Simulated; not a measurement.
Phonons of a relaxed structure of Cu by density-functional perturbation theory (low response-accuracy setting, no LO–TO term) at Γ and zone-boundary points with q components 0 or ½ of the primitive reciprocal vectors. All values below come from PBE (plane waves to 420 eV, PAW, scalar-relativistic). Γ-centred k-mesh 26×26×26, Fermi–Dirac smearing 0.05 eV. The values are rounded to 5 cm⁻¹.

```xyz
1
Lattice="-1.2830 1.2830 1.8152 1.2830 -1.2830 1.8152 1.2830 1.2830 -1.8152" Properties=species:S:1:pos:R:3 pbc="T T T"
Cu     0.0000     0.0000     0.0000
```

Space group Fm-3m (No. 225), fcc (Cu type).

```
q          wavenumbers (cm⁻¹; i marks imaginary)
---------  -------------------------------------
Γ                                         0 (×3)
(½, 0, 0)                          115 (×2), 245
(½, ½, 0)                          170 (×2), 240
(½, ½, ½)                          170 (×2), 240
```

Task: What do these wavenumbers say about the structure?

Result: No instability shows at these points (nothing beyond 15i cm⁻¹, the threshold used here). Other wavevectors were not sampled, so this does not prove stability.

The run was done without spin polarisation.
